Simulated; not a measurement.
Input file for the program:

Input:
```yaml
crystal:
  lattice:
    - [0.0, 3.3309766011, 3.3309766011]
    - [3.3309766011, 0.0, 3.3309766011]
    - [3.3309766011, 3.3309766011, 0.0]
  atoms:
    - { symbol: La, position: [0.5, 0.5, 0.5] }
    - { symbol: Bi, position: [0.0, 0.0, 0.0] }
kpoints:
  mp_grid: { grid: [11, 11, 11] }
  band_path:
    path:
      - [[0.0, 0.0, 0.0], [0.5, 0.0, 0.5], [0.625, 0.25, 0.625]]  # Γ-X-U
      - [[0.375, 0.375, 0.75], [0.0, 0.0, 0.0], [0.5, 0.5, 0.5], [0.5, 0.25, 0.75], [0.5, 0.0, 0.5]]  # K-Γ-L-W-X
    npoints: 18
hamiltonian:
  xc: r2scan
  pseudopotentials: { kind: paw }
scf:
  n_extra_bands: 8
  convergence: { dr2_threshold: 0.0000000001 }
  occupations: { method: gaussian, width: 0.1 }
checkpoint: { write: metal.run }
output:
  forces: true
  stress: true
  eigenvalues: true
  cutoff_correction: 700 eV
  dos:
    e_range: [-15.0, 12.0]
    de: 0.05
    nscf_kmesh: { grid: [16, 16, 16] }
    projected: { site_lists: { cell: [Bi, La] } }
```

Output (shortened):

```
La: projections on atomic orbitals take those of the free atom [Kr 4d10] 4f0 5s2 5p6 5d1 6s2, of charge +0.00 (hamiltonian.pseudopotentials.projection_atoms) …
Pseudopotential: La, paw, valence charge 11
Pseudopotential: Bi, paw, valence charge 15
Functional definition: r2SCAN
Crystal: 2 atoms, lattice volume = 73.917 Å³
Basis set: ecut = 500 eV, 1893 PW (Γ), exchange–correlation on 144×144×144 points (64 copies of the dense FFT grid, shifted against one another)
Bands: 21, of which v1, the nominal top of the filled ones, is band 13 counted from 1 (12 counted from 0)
Symmetry: 48 space group operations
Space group: Fm-3m (ITA 225), of the structure as read, at distance tolerance 4.2e-5 Å
k-points: 56 of 1331
SCF iter   1: F=—  HF=-18678.347059 eV  |F-HF|=—  |Δ(HF+E_count)|=         —  Δρ=8.25e-3  dr2=1.13e-1  dr2_τ=5.38e-3  ethr=1.77e-3  ⟨swp⟩=5.0  Hψ=4764  notcnv=0
preconditioner: auto → none
SCF iter   2: F=—  HF=-18678.359521 eV  |F-HF|=—  |Δ(HF+E_count)|=   1.25e-2  Δρ=2.68e-3  dr2=1.00e-2  dr2_τ=1.70e-3  ethr=4.36e-4  ⟨swp⟩=2.9  Hψ=2574  notcnv=0  defer=70
SCF iter   3: F=—  HF=-18678.357044 eV  |F-HF|=—  |Δ(HF+E_count)|=   2.48e-3  Δρ=1.24e-3  dr2=7.31e-4  dr2_τ=4.18e-5  ethr=3.86e-5  ⟨swp⟩=2.1  Hψ=2119  notcnv=0  defer=70
SCF iter   4: F=—  HF=-18678.357768 eV  |F-HF|=—  |Δ(HF+E_count)|=   7.24e-4  Δρ=2.48e-4  dr2=1.09e-4  dr2_τ=1.46e-6  ethr=2.81e-6  ⟨swp⟩=2.1  Hψ=1663  notcnv=0  defer=70
SCF iter   5: F=—  HF=-18678.357738 eV  |F-HF|=—  |Δ(HF+E_count)|=   3.00e-5  Δρ=7.79e-5  dr2=1.01e-5  dr2_τ=6.45e-8  ethr=4.17e-7  ⟨swp⟩=2.0  Hψ=1775  notcnv=0  defer=70
SCF iter   6: F=—  HF=-18678.357719 eV  |F-HF|=—  |Δ(HF+E_count)|=   1.94e-5  Δρ=2.79e-5  dr2=1.10e-6  dr2_τ=2.49e-8  ethr=3.90e-8  ⟨swp⟩=2.0  Hψ=1814  notcnv=0  defer=70
SCF iter   7: F=—  HF=-18678.357732 eV  |F-HF|=—  |Δ(HF+E_count)|=   1.29e-5  Δρ=6.99e-6  dr2=6.97e-8  dr2_τ=6.59e-10  ethr=4.23e-9  ⟨swp⟩=2.2  Hψ=1604  notcnv=0  defer=70
SCF iter   8: F=—  HF=-18678.357732 eV  |F-HF|=—  |Δ(HF+E_count)|=   1.00e-8  Δρ=7.47e-7  dr2=6.96e-10  dr2_τ=1.46e-11  ethr=2.68e-10  ⟨swp⟩=2.1  Hψ=1692  notcnv=0  defer=70
SCF iter   9: F=-18678.357732 eV  HF=-18678.357732 eV  |F-HF|=1.09e-11  |Δ(HF+E_count)|=  4.37e-11  Δρ=5.37e-8  dr2=1.38e-12  dr2_τ=2.45e-13  ethr=1.00e-12  ⟨swp⟩=11.1  Hψ=5422  notcnv=0
SCF 1 converged in 9 iterations: F = -18678.357732 eV  dr2 = 1.38e-12
NSCF: frozen V_eff on 110 k-points
NSCF: frozen V_eff on 145 k-points
SCF converged after 9 iterations
Free energy (F): -18678.357732 eV
Harris-Foulkes:  -18678.357732 eV  (|F-HF|=1.09e-11)
Internal energy: -18678.357082 eV  (E = F + TS)
E sigma→0 (E₀):  -18678.357407 eV
Entropy (-TS):   -0.000650 eV (-0.325 meV/atom)
Estimated correction to a cutoff of 700 eV: -0.002539 eV
Fermi energy:    9.782375 eV
--- Per-component energies (eV) ---
  E_band       = -171.534592
  E_kinetic    = 493.555901
  E_local      = -1984.587271  (includes V_loc(G=0)·N_el)
  E_nonlocal   = 652.721286
  E_hartree    = 661.622385
  E_xc         = -271.886688
  E_vxc        = -315.079488  (∫ρ·V_xc dr)
  E_paw        = -16127.639269  (= ΣΔE_a)
  E_vpaw       = -360.152359  (= ΣTr[D̂ρ^β])
  E_aug_tail   = -0.000244  (compensation charges beyond the density's cutoff)
  E_vtau       = 18.762794  (kinetic-family band-sum trace: ∫τ·v_τ [+ j·A + Jᵃ·Aᵃ] dr)
  E_ewald      = -2103.087242
  E_core_change = 0.944060  (= ΣΔE_core)
  E_smearing   = -0.000650  (= −TS)
  E_closure    =  0.000000  (closes the sum)
  Σ components = -18678.357732   (vs F -18678.357732, Δ=0.00e0)
  [band-id]    e_kinetic+e_local+e_nonlocal+2·e_hartree+e_vxc+e_vpaw+e_augmentation_tail+e_vtau = -171.534611   (vs E_band -171.534592, Δ=-1.85e-5)
--- Forces (eV/Å), atoms counted from 1 ---
  atom   1  La     0.00000000     0.00000000     0.00000000
  atom   2  Bi     0.00000000     0.00000000     0.00000000
  max |Σ_I F_I| component: 0.0 eV/Å
--- Stress (GPa, compression-positive) ---
       -0.000058       0.000000       0.000000
        0.000000      -0.000058       0.000000
        0.000000       0.000000      -0.000058
  P = ⅓ Tr σ = -0.0001 GPa (-0.001 kbar)
--- Band table (eV; the first three rows and the last of 56) ---
  k-point 0: bands = ["-24.3114", "-12.5606", "-12.5606", "-12.5097", "-12.5097", "-12.5097", "-7.5035", "-7.5035", "-7.5035", "-1.0566", "9.8940", "9.8940", "9.8940", "11.1462", "11.1462", "11.1462", "11.7064", "11.7897", "11.7897", "12.0423", "12.0423"]
  k-point 1: bands = ["-24.3102", "-12.5620", "-12.5620", "-12.5097", "-12.5093", "-12.5093", "-7.5283", "-7.5007", "-7.5007", "-0.9849", "9.3746", "9.6034", "9.6034", "11.1711", "11.2359", "11.2359", "11.7838", "11.8635", "11.8635", "12.0432", "12.0669"]
  k-point 2: bands = ["-24.3073", "-12.5660", "-12.5660", "-12.5096", "-12.5081", "-12.5081", "-7.5931", "-7.4930", "-7.4930", "-0.7885", "8.4267", "9.0605", "9.0605", "11.1927", "11.4337", "11.4337", "11.8971", "11.9258", "11.9258", "12.0455", "12.1425"]
  k-point 55: bands = ["-24.2947", "-12.5704", "-12.5520", "-12.5075", "-12.5055", "-12.4990", "-7.6376", "-7.6373", "-7.5600", "-0.4051", "7.7656", "8.1362", "8.2796", "11.4028", "11.6091", "11.8831", "11.8960", "11.9518", "11.9961", "12.0243", "12.6758"]
```

Cost: very roughly 30 core-seconds on shared cores.

The workflow started from a Materials Project entry (that database holds measured and hypothetical structures alike); the Crystallography Open Database files this formula in space group No. 225, but the cells were not matched. Its standing as an ambient phase is unchecked. The r²SCAN relaxation kept the symmetry of its start; whether a distortion lowers the energy is not shown. Scalar-relativistic: spin–orbit coupling is off unless named, which matters more the heavier the elements.

Potentials: the later of the program's two PAW sets.

The program is a plane-wave DFT code.
